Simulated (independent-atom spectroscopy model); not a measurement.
Calculated for a thin film: kinematic factor at the mean atomic weight, Rutherford cross section in the laboratory frame with L'Ecuyer screening, area = atoms × cross section. Energy loss, isotope splitting and nuclear resonances are left out, resolution is ideal, and atoms about as light as the ion give no peak. Conditions: 1 MeV ⁴He ions, scattering angle 160°.

Question: Every element of the compound shows at least one peak. Which elements are present, and in what ratio?

| energy (keV) | relative intensity |
| --- | --- |
| 436 | 57.2 |
| 505 | 21.9 |
| 737 | 100.0 |

In this model the signal per atom, relative to the largest, is 0.143 for the peak at 436, 0.219 for the peak at 505, 1.00 for the peak at 737.

Answer: NaVF₄. Assignments: 436 F, 505 Na, 737 V. Intensity over signal per atom gives F 57.2/0.143 ≈ 400, Na 21.9/0.219 ≈ 100, V 100.0/1.00 ≈ 100, in the ratio 4 : 1 : 1.
